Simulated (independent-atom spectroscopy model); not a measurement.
Line intensities are computed for a thin foil, without absorption or detector efficiency. Only a fixed set of main lines is modelled (Kα, Kβ; from Sc Lℓ, Lη, Lα, Lβ1-4,6,15, Lγ1-3; from Gd Mα and Mβ, which are rough), and Siegbahn partners within 80 eV are merged at their weighted mean. Lines under 0.5 % are left out. Conditions: 120 keV beam, spectrum up to 20 keV.

Question: Which composition gives this spectrum?

```csv
energy (keV),relative intensity
0.811,2.6
0.831,0.60
0.930,41.1
0.949,10.6
1.023,2.1
1.487,100.0
1.554,1.3
4.121,1.4
4.649,36.1
5.042,15.9
5.062,2.4
5.143,3.7
5.384,5.9
5.792,2.7
6.069,1.4
8.041,35.6
8.905,4.8
```

In this model the signal per atom, relative to the largest, is 1.00 for the peak at 0.930, 0.811 for the peak at 1.487, 0.878 for the peak at 4.649.

A. LaAl₁₀Cu₂
B. LaAl₃Cu
C. La₂Al₇Cu
D. LaAlCu₄

Answer: B. Assignments: 0.811 Cu Lℓ, 0.831 Cu Lη, 0.930 Cu Lα1,2, 0.949 Cu Lβ1, 1.023 Cu Lβ3,4, 1.487 Al Kα1,2, 1.554 Al Kβ1,3, 4.121 La Lℓ, 4.649 La Lα1,2, 5.042 La Lβ1, 5.062 La Lβ4, 5.143 La Lβ3, 5.384 La Lβ2,15, 5.792 La Lγ1, 6.069 La Lγ2,3, 8.041 Cu Kα1,2, 8.905 Cu Kβ1,3. Intensity over signal per atom gives Cu 41.1/1.00 ≈ 41, Al 100.0/0.811 ≈ 120, La 36.1/0.878 ≈ 41, in the ratio 1 : 3 : 1.
